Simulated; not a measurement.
Na (bcc (W type), space group No. 229) at seven volumes, DFT-LDA with PAW potentials, scaled uniformly. One row is withheld.

```
V (Å³/atom)  P (GPa)
-----------  -------
30.295          1.03
31.294          0.63
32.293          0.29
33.291          0.00
34.290             ?
35.289         -0.48
36.288         -0.67
```

Q: Fit the shown pressures and predict the withheld one.

A: P = (3/2)B₀(x^(7/2) − x^(5/2))[1 + (3/4)(B′ − 4)(x − 1)] with x = (V₀/V)^(2/3). Least squares on the six rows gives V₀ = 33.279 Å³/atom, B₀ = 9.1 GPa, B′ = 3.85. At V = 34.290, x = 0.9802 and P = -0.26 GPa. The run itself gave -0.26 GPa.

Space group Im-3m (bcc (W type)). Symmetry was held in the LDA relaxation.

Potentials: the earlier of the program's two PAW sets. The files were generated under PBE; for other functionals the program regenerates the frozen cores, and for LDA and PBEsol the local potential too.
